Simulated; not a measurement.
Tl:
```
CELL_PARAMETERS angstrom
      3.46114     0.00000     0.00000
     -1.73057     2.99744     0.00000
      0.00000     0.00000     5.51240
ATOMIC_POSITIONS crystal
  Tl 0.33333 0.66667 0.75000
  Tl 0.66667 0.33333 0.25000
```

Relaxed with PBEsol.

Q: Which orbitals make up the states near the Fermi level in PBEsol in a plane-wave PAW code?

A: Within 0.5 eV of the Fermi level: Tl 6p 76 %, Tl 6s 21 %. Projections are on Löwdin-orthogonalised atomic valence shells; empty p or d shells of many metals are not among them.

Q: Tabulate the density of states.

A: States/eV per cell of 2 atoms, in 0.25 eV bins, energy from the Fermi level.

| E (eV) | total | Tl 6p | Tl 6s | Tl 5d |
|---|---|---|---|---|
| -7.85 | 0.46 | 0.20 | 0.25 | 0.01 |
| -7.60 | 0.49 | 0.22 | 0.26 | 0.02 |
| -7.35 | 0.53 | 0.23 | 0.28 | 0.02 |
| -7.10 | 0.56 | 0.24 | 0.30 | 0.02 |
| -6.85 | 0.59 | 0.24 | 0.33 | 0.02 |
| -6.60 | 0.63 | 0.25 | 0.36 | 0.02 |
| -6.35 | 0.67 | 0.25 | 0.39 | 0.02 |
| -6.10 | 0.74 | 0.26 | 0.45 | 0.03 |
| -5.85 | 0.86 | 0.27 | 0.55 | 0.03 |
| -5.60 | 0.87 | 0.25 | 0.58 | 0.03 |
| -5.35 | 0.86 | 0.23 | 0.60 | 0.03 |
| -5.10 | 0.87 | 0.20 | 0.64 | 0.03 |
| -4.85 | 0.82 | 0.17 | 0.63 | 0.02 |
| -4.60 | 0.94 | 0.18 | 0.74 | 0.02 |
| -4.35 | 1.46 | 0.25 | 1.17 | 0.03 |
| -4.10 | 1.39 | 0.17 | 1.19 | 0.02 |
| -3.85 | 0.71 | 0.06 | 0.64 | 0.01 |
| -3.60 | 0.09 | 0.00 | 0.08 | 0.00 |
| -3.35 | 0.00 | 0.00 | 0.00 | 0.00 |
| -3.10 | 0.00 | 0.00 | 0.00 | 0.00 |
| -2.85 | 0.00 | 0.00 | 0.00 | 0.00 |
| -2.60 | 0.03 | 0.03 | 0.00 | 0.00 |
| -2.35 | 0.21 | 0.19 | 0.01 | 0.00 |
| -2.10 | 0.34 | 0.31 | 0.03 | 0.00 |
| -1.85 | 0.50 | 0.44 | 0.05 | 0.01 |
| -1.60 | 0.63 | 0.55 | 0.07 | 0.01 |
| -1.35 | 0.82 | 0.70 | 0.10 | 0.01 |
| -1.10 | 1.26 | 1.07 | 0.17 | 0.02 |
| -0.85 | 1.36 | 1.11 | 0.22 | 0.02 |
| -0.60 | 1.08 | 0.87 | 0.18 | 0.02 |
| -0.35 | 0.95 | 0.74 | 0.18 | 0.01 |
| -0.10 | 0.80 | 0.59 | 0.18 | 0.01 |
| 0.15 | 0.81 | 0.60 | 0.18 | 0.01 |
| 0.40 | 0.93 | 0.70 | 0.19 | 0.01 |
| 0.65 | 1.06 | 0.81 | 0.21 | 0.01 |
| 0.90 | 1.08 | 0.83 | 0.21 | 0.01 |
| 1.15 | 0.85 | 0.65 | 0.17 | 0.01 |
| 1.40 | 1.05 | 0.84 | 0.17 | 0.01 |
| 1.65 | 1.15 | 0.94 | 0.17 | 0.01 |
| 1.90 | 1.05 | 0.85 | 0.16 | 0.01 |
| 2.15 | 0.92 | 0.74 | 0.14 | 0.01 |
| 2.40 | 0.94 | 0.76 | 0.14 | 0.01 |
| 2.65 | 1.12 | 0.91 | 0.15 | 0.01 |
| 2.90 | 1.09 | 0.89 | 0.14 | 0.01 |
| 3.15 | 0.99 | 0.83 | 0.11 | 0.01 |
| 3.40 | 1.05 | 0.88 | 0.10 | 0.01 |
| 3.65 | 1.06 | 0.90 | 0.10 | 0.01 |
| 3.90 | 1.23 | 1.05 | 0.10 | 0.01 |
| 4.15 | 1.38 | 1.15 | 0.12 | 0.01 |
| 4.40 | 1.34 | 1.14 | 0.09 | 0.01 |
| 4.65 | 1.28 | 1.08 | 0.08 | 0.01 |

Space group P6_3/mmc (hcp (Mg type)). The PBEsol relaxation kept the symmetry of its start. Spin–orbit coupling is left out wherever it is not named.

Potentials: the earlier of the program's two PAW sets. The files were generated under PBE; for other functionals the program regenerates the frozen cores, and for LDA and PBEsol the local potential too.
